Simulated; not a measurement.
Values for one crystal, relaxed and computed with DFT-PBEsol with PAW potentials; other levels are named.

```yaml
volume_per_atom: 7.17 Å³
band_gap: 2.82 eV (indirect)
hole_effective_mass: 0.36, 0.64, 1.3 mₑ (principal values)
debye_temperature_from_the_elastic_constants: 1490 K
Elastic constants (relaxed ions, GPa): C11 = 499, C22 = 545, C33 = 559, C12 = 108, C13 = 99.0, C23 = 96.8, C44 = 199, C55 = 190, C66 = 184, C15 = -34.0, C25 = 56.0, C35 = 35.4, C46 = 36.5
electron_effective_mass: 0.33, 1.7, 4.0 mₑ (principal values)
valence_band_maximum: at Y2 (k = 0.500, 0.500, 0.000)
```

Question: Which of these materials gives this?
A) B4C, Cm (Pearson symbol mS30)
B) BN, zinc blende
C) SiC, 4H polytype
D) B6P, R-3m (B on 18h, B on 18h, P on 6c)

Answer: A, B4C, Cm (Pearson symbol mS30)

The workflow started from a Materials Project entry (that database holds measured and hypothetical structures alike); the Crystallography Open Database copy checked does not list it. Whether it is the stable phase at ambient conditions was not checked. The cell was relaxed with PBEsol under the symmetry of its start; phonons on a q-mesh show no instability.

Potentials: the earlier of the program's two PAW sets. The files were generated under PBE; for other functionals the program regenerates the frozen cores, and for LDA and PBEsol the local potential too.
